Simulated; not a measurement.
O (α-O2, monoclinic C2/m), relaxed and computed with several functionals (plane waves, PAW).

```csv
functional,a (Å),c (Å),V (Å³/atom),gap (eV),spin order and moments (μB)
r²SCAN,4.648,4.377,15.50,2.69,antiferromagnetic; net 0.00 per atom; largest site about 1.0
LDA,3.279,4.036,9.94,0.36,antiferromagnetic; net 0.00 per atom; largest site about 0.4
PBEsol,3.520,4.821,14.32,1.24,antiferromagnetic; net 0.00 per atom; largest site about 0.7
```

The third cell edge b is 3.480 Å with r²SCAN, 3.277 Å with LDA and 3.488 Å with PBEsol. With LDA and PBEsol, a and b become nearly equal: the molecules have moved together into an almost square net, which is no longer the arrangement of real α-O2. These two functionals bind the molecules far too strongly, and their gaps and moments belong to the collapsed cells.

Spin orders computed, not proven ground states: O, α-O2 with r²SCAN antiferromagnetic; O, α-O2 with LDA antiferromagnetic; O, α-O2 with PBEsol antiferromagnetic. Gas or liquid at ambient conditions: O, α-O2. Weakly bound layers, chains or molecules computed without a dispersion correction, with cells and soft constants that depend strongly on the functional: O, α-O2 with r²SCAN; O, α-O2 with LDA; O, α-O2 with PBEsol. All cells were relaxed under the symmetry of their starts (and spin orders); stability against distortions was not tested throughout.

Potentials: the later of the program's two PAW sets.

The program is a plane-wave DFT code.
